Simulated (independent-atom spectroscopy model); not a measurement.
## X-ray fluorescence of NdC₂

Material: NdC₂, density 5.994 g/cm³ (from a cell in the Crystallography Open Database). Calculated with the Sherman equation for a thick sample under monochromatic light: primary fluorescence only, ideal detector. Only a fixed set of main lines is modelled (Kα, Kβ; from Sc Lℓ, Lη, Lα, Lβ1-4,6,15, Lγ1-3; from Gd Mα and Mβ, which are rough), and Siegbahn partners within 80 eV are merged at their weighted mean. Lines under 1 keV or 0.3 % are left out.

Conditions: 17.479 keV photons, incidence 30°, take-off 60° from the surface.

| energy (keV) | assignment | relative intensity | depth (μm) |
| --- | --- | --- | --- |
| 4.633 | Nd Lℓ | 3.1 | 3.6 |
| 5.146 | Nd Lη | 1.6 | 4.4 |
| 5.228 | Nd Lα1,2 | 100.0 | 4.6 |
| 5.722 | Nd Lβ1 | 69.6 | 5.4 |
| 5.723 | Nd Lβ4 | 13.6 | 5.4 |
| 5.829 | Nd Lβ3 | 21.0 | 5.6 |
| 5.893 | Nd Lβ6 | 1.1 | 5.7 |
| 6.090 | Nd Lβ2,15 | 21.7 | 6.0 |
| 6.604 | Nd Lγ1 | 7.2 | 3.3 |
| 6.894 | Nd Lγ2,3 | 4.1 | 2.8 |

The depth is the 1/e sampling depth of each line in this geometry.

No peak is listed for C: its lines are not excited, lie outside the range or fall under the cut.
